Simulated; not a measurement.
Total density of states per atom from DFT-PBEsol with PAW potentials, in 0.25 eV bins, energy from the Fermi level:

| E (eV) | states/eV/atom |
|---|---|
| -7.85 | 0.09 |
| -7.60 | 0.07 |
| -7.35 | 0.06 |
| -7.10 | 0.05 |
| -6.85 | 0.04 |
| -6.60 | 0.03 |
| -6.35 | 0.31 |
| -6.10 | 0.37 |
| -5.85 | 0.36 |
| -5.60 | 0.35 |
| -5.35 | 0.37 |
| -5.10 | 0.40 |
| -4.85 | 0.44 |
| -4.60 | 0.50 |
| -4.35 | 0.60 |
| -4.10 | 0.64 |
| -3.85 | 0.63 |
| -3.60 | 0.63 |
| -3.35 | 0.63 |
| -3.10 | 0.64 |
| -2.85 | 0.64 |
| -2.60 | 0.65 |
| -2.35 | 0.66 |
| -2.10 | 0.63 |
| -1.85 | 0.52 |
| -1.60 | 0.46 |
| -1.35 | 0.44 |
| -1.10 | 0.37 |
| -0.85 | 0.30 |
| -0.60 | 0.25 |
| -0.35 | 0.16 |
| -0.10 | 0.08 |
| 0.15 | 0.07 |
| 0.40 | 0.23 |
| 0.65 | 0.54 |
| 0.90 | 0.66 |
| 1.15 | 0.67 |
| 1.40 | 0.58 |
| 1.65 | 0.59 |
| 1.90 | 0.66 |
| 2.15 | 0.78 |
| 2.40 | 0.80 |
| 2.65 | 0.62 |
| 2.90 | 0.45 |
| 3.15 | 0.50 |
| 3.40 | 0.52 |
| 3.65 | 0.60 |
| 3.90 | 0.64 |
| 4.15 | 0.55 |
| 4.40 | 0.44 |
| 4.65 | 0.38 |

Task: Which compound is it?
(A) As, A7 (α-As type)
(B) C, graphite
(C) Br, molecular I2 type
(D) B, α-B12

Result: A, As, A7 (α-As type). Within 0.5 eV of the Fermi level: As 4p 79 %, As 4s 18 %. Projections are on Löwdin-orthogonalised atomic valence shells; empty p or d shells of many metals are not among them.

Space group R-3m (A7 (α-As type)). The PBEsol relaxation kept the symmetry of its start. Scalar-relativistic: spin–orbit coupling is off unless named, which matters more the heavier the elements.

Potentials: the earlier of the program's two PAW sets. The files were generated under PBE; for other functionals the program regenerates the frozen cores, and for LDA and PBEsol the local potential too.
